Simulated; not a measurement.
Relaxed YN (rock salt):

```
YN
1.0
    0.00000     4.90583     4.90583
    2.45292     0.00000     2.45292
    2.45292     2.45292     0.00000
N Y
2 2
Direct
  0.00000   0.00000   0.00000
  0.50000   0.00000   0.00000
  0.25000   0.50000   0.50000
  0.75000   0.50000   0.50000
```

The atoms are displaced by Q × the pattern below (from a DFPT mode at L = (0.5, 0.0, 0.0), largest move 1; Q in Å), at fixed cell. It is one choice among 2 degenerate patterns. (q is in reciprocal vectors of the primitive cell; the cell shown is doubled to hold the pattern.)

```json
[
 {"atom": "Y3", "x": "-0.285", "y": "0.520", "z": "-0.805"},
 {"atom": "Y4", "x": "0.285", "y": "-0.520", "z": "0.805"}
]
```

Atoms not listed stay in place.

Level of theory: PBE (plane waves to 420 eV, PAW, scalar-relativistic). k mesh 6×12×12 (Γ-centred), Fermi-Dirac smearing 0.05 eV. Energies are smeared free energies. Stress and pressure are positive under compression. YN is run without spin polarisation. YN was relaxed with its symmetry unable to fall. ΔE is measured from the undisplaced structure.

| Q (Å) | ΔE (meV/cell) | P (GPa) | −dE/dQ from forces (eV/Å) |
|---|---|---|---|
| -0.280 | 465 | 5.04 | 3.419 |
| -0.233 | 320 | 3.52 | 2.801 |
| -0.187 | 204 | 2.27 | 2.209 |
| -0.140 | 114 | 1.28 | 1.639 |
| -0.093 | 50 | 0.57 | 1.084 |
| -0.047 | 13 | 0.14 | 0.540 |
| 0.000 | 0 | 0.00 | 0.000 |
| 0.047 | 13 | 0.14 | -0.540 |
| 0.093 | 50 | 0.57 | -1.084 |
| 0.140 | 114 | 1.28 | -1.639 |
| 0.187 | 204 | 2.27 | -2.209 |
| 0.233 | 320 | 3.52 | -2.801 |
| 0.280 | 465 | 5.04 | -3.419 |

Derived quantities:

The energy at Q = 0.280 Å is 465 meV/cell. Space group of the distorted cell: P-1 (No. 2), lowered from Fm-3m. Symmetry of the curve: even: the same for both signs. Shape of the curve: a single well with its minimum at or next to zero displacement. Harmonic wavenumber from the curvature (finite differences): 133 cm⁻¹.

(A displaced cell: forces are minus the slopes of the energy, force constants its curvatures, and phonons follow from these.)
